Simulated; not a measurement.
BaCdRe, settings compared

input.yaml:

```yaml
crystal:
  lattice:
    - [4.631487, 0.0, 0.0]
    - [0.0, 4.631487, 0.0]
    - [0.0, 0.0, 8.151417]
  atoms:
    - { symbol: Cd, position: [0.0, 0.0, 0.0] }
    - { symbol: Cd, position: [0.5, 0.5, 0.0] }
    - { symbol: Ba, position: [0.5, 0.0, 0.668] }
    - { symbol: Ba, position: [0.0, 0.5, 0.332] }
    - { symbol: Re, position: [0.5, 0.0, 0.1905] }
    - { symbol: Re, position: [0.0, 0.5, 0.8095] }
  symmetry: { tolerance: 0.0003 }
kpoints:
  mp_grid: { grid: [4, 4, 3], shift: [0, 0, 0] }
magnetization:
  spin_polarized: false
scf:
  occupations: { method: fermi_dirac }
hamiltonian:
  pseudopotentials: { kind: paw }
  xc: r2scan
basis:
  ecutwfc: 500
output:
  forces: true
  stress: true
  eigenvalues: true
```

Run with:

```bash
dft run input.yaml --threads 1 --pin off --max-ram 2560MiB --backend cpu --events-out ev --progress --plain --runs-dir out
```

Origin of the cell: a known structure type with other elements, at an estimated volume, so it need not be a known compound.

The smearing width isn't typed, so it takes its default of 0.1 eV.

Output of this run (shortened):

```
Pseudopotentials: kind: paw
Pseudopotential: Cd, paw, valence charge 20, recommended cutoff 500 eV (meta_gga), Cd.paw
Pseudopotential: Ba, paw, valence charge 10, recommended cutoff 500 eV (meta_gga), Ba.paw
Pseudopotential: Re, paw, valence charge 15, recommended cutoff 500 eV (meta_gga), Re.paw
Functional definition: r2SCAN
  exchange = r2scan_x(k0 = k0, k1 = k1, a1 = a1)
  correlation = r2scan_c
Crystal: 6 atoms, lattice volume = 174.853 Å³
Basis set: ecut = 500 eV, 4425 PW (Γ), exchange–correlation on 144×144×240 points (64 copies of the dense FFT grid, shifted against one another)
Bands: 54, of which v1, the nominal top of the filled ones, is band 45 counted from 1 (44 counted from 0)
Symmetry: 16 space group operations
[… 11 lines left out …]
Initial density: superposition of atomic densities (neutral atoms: chi_scale 0, normalization atom), corrected by the library's trained network
Functional: x = r2scan, c = r2scan; τ floored in thin density (d = 2e-4 eV/Å³)
SCF iter   1: F=—  HF=-50219.807608 eV  Δρ=8.88e-3  dr2=3.90e-1  dr2_τ=7.55e-2
SCF iter   2: F=—  HF=-50219.935291 eV  Δρ=3.76e-3  dr2=4.10e-2  dr2_τ=1.51e-2
SCF iter   3: F=—  HF=-50219.937969 eV  Δρ=2.45e-3  dr2=2.49e-2  dr2_τ=1.04e-3
SCF iter   4: F=—  HF=-50219.936408 eV  Δρ=9.91e-4  dr2=2.63e-3  dr2_τ=2.09e-4
SCF iter   5: F=—  HF=-50219.936503 eV  Δρ=2.87e-4  dr2=1.95e-4  dr2_τ=8.96e-6
SCF iter   6: F=—  HF=-50219.936575 eV  Δρ=1.05e-4  dr2=2.75e-5  dr2_τ=2.71e-6
SCF iter   7: F=—  HF=-50219.936589 eV  Δρ=4.18e-5  dr2=3.57e-6  dr2_τ=1.68e-7
SCF iter   8: F=—  HF=-50219.936590 eV  Δρ=1.55e-5  dr2=2.93e-7  dr2_τ=3.10e-8
SCF iter   9: F=-50219.936590 eV  HF=-50219.936590 eV  Δρ=4.05e-6  dr2=2.34e-8  dr2_τ=2.75e-9
SCF 1 converged in 9 iterations: F = -50219.936590 eV  dr2 = 2.34e-8
SCF converged after 9 iterations
Free energy (F): -50219.936590 eV
Harris-Foulkes:  -50219.936590 eV  (|F-HF|=9.82e-9)
Internal energy: -50219.512206 eV  (E = F + TS)
E sigma→0 (E₀):  -50219.724398 eV
Entropy (-TS):   -0.424384 eV (-70.731 meV/atom)
Fermi energy:    11.184043 eV
--- Per-component energies (eV) ---
  E_band       = -1501.054224
  E_kinetic    = 2421.897836
  E_local      = -14550.628139  (includes V_loc(G=0)·N_el)
  E_nonlocal   = 289.428405
  E_hartree    = 6591.172795
  E_xc         = -1415.966556
  E_vxc        = -1458.531652  (∫ρ·V_xc dr)
  E_paw        = -36091.677084  (= ΣΔE_a)
  E_vpaw       = -1471.278917  (= ΣTr[D̂ρ^β])
  E_aug_tail   = -0.000064  (compensation charges beyond the density's cutoff)
  E_vtau       = 85.703526  (kinetic-family band-sum trace: ∫τ·v_τ [+ j·A + Jᵃ·Aᵃ] dr)
  E_ewald      = -7461.808948
  E_core_change = -1.930451  (= ΣΔE_core)
  E_smearing   = -0.424384  (= −TS)
  Σ components = -50219.936590   (vs F -50219.936590, Δ=0.00e0)
--- Forces (eV/Å), atoms counted from 1 ---
  atom   1  Cd     0.000000     0.000000     0.000000
  atom   2  Cd     0.000000     0.000000    -0.000000
  atom   3  Ba     0.000000     0.000000    -0.014389
  atom   4  Ba     0.000000     0.000000     0.014389
  atom   5  Re     0.000000     0.000000     0.416583
  atom   6  Re     0.000000     0.000000    -0.416583
  max |Σ_I F_I| component: 0.00e0 eV/Å
--- Stress (GPa, compression-positive) ---
       -1.375316       0.000000       0.000000
        0.000000      -1.375316       0.000000
        0.000000       0.000000      -0.147776
  P = ⅓ Tr σ = -0.9661 GPa (-9.661 kbar)
```

The same input was run again with these changes:

1. `basis.ecutrho_ratio` default → 8
2. `crystal.symmetry` { tolerance: 0.0003 } → { detect: false }
3. `crystal.symmetry` { tolerance: 0.0003 } → { detect: false }; `scf.occupations.method` fermi_dirac → gaussian; `scf.occupations.width` default → 0.05
4. `crystal.lattice` scaled; `scf.max_iter` default → 100

```tsv
run	end	SCF iterations	P (GPa)	max force component (eV/Å)	moment (μB)	ΔE(σ→0) (meV/atom)
base	converged	9	-0.97	0.417	–	0
1	converged	9	-0.97	0.417	–	0.00
2	converged	11	-0.97	0.417	–	0.00
3	converged	10	-1.25	0.491	–	0.10
4	converged	9	158.94	17.545	–	–
```

Energies are compared only where functional, datasets, charge and starting cell are the same.

Not properties of the system: run 4 (a lattice far too small).

Caveats of the base run: no moments, though an odd count or open d shells may carry them; no spin-orbit coupling, though heavy elements are present; the k mesh is coarse if the cell is a metal.

The base run took 16 s of wall time on 1 CPU thread(s) of a shared host, from the program's own first density.
